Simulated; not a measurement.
An input:

Input:
```yaml
crystal:
  lattice:
    - [3.9404037387, 0.0, 0.0]
    - [-1.9702018694, 3.4124897389, 0.0]
    - [0.0, 0.0, 6.1875484543]
  atoms:
    - { symbol: La, position: [0.6666666667, 0.3333333333, 0.7526276707] }
    - { symbol: La, position: [0.3333333333, 0.6666666667, 0.2473723293] }
    - { symbol: O, position: [0.6666666667, 0.3333333333, 0.3546986057] }
    - { symbol: O, position: [0.3333333333, 0.6666666667, 0.6453013943] }
    - { symbol: O, position: [0.0, 0.0, 0.0] }
kpoints:
  mp_grid: { grid: [8, 8, 5] }
basis: { xc_grid: 2 }
hamiltonian:
  xc: pbe
  pseudopotentials: { kind: paw }
scf:
  occupations: { method: gaussian, width: 0.01 }
relax:
  f_tol: 0.01
  max_steps: 60
  cell: { stress_tol: 0.015 }
output: { eigenvalues: true }
```

Question: How many symmetry operations and irreducible k-points will the run report?

Answer: 12 operations, 40 of 320 k-points.

Question: With a cutoff of 420 eV, how many plane waves at Γ?

Answer: 1665.

It took about 19 core-seconds (a rough figure) on shared server cores.

Space group P-3m1 (La2O3 or Ni2Al3 type). The PBE relaxation kept the symmetry of its start. Spin–orbit coupling is left out wherever it is not named.

Potentials: the later of the program's two PAW sets.

The program is a plane-wave DFT code.
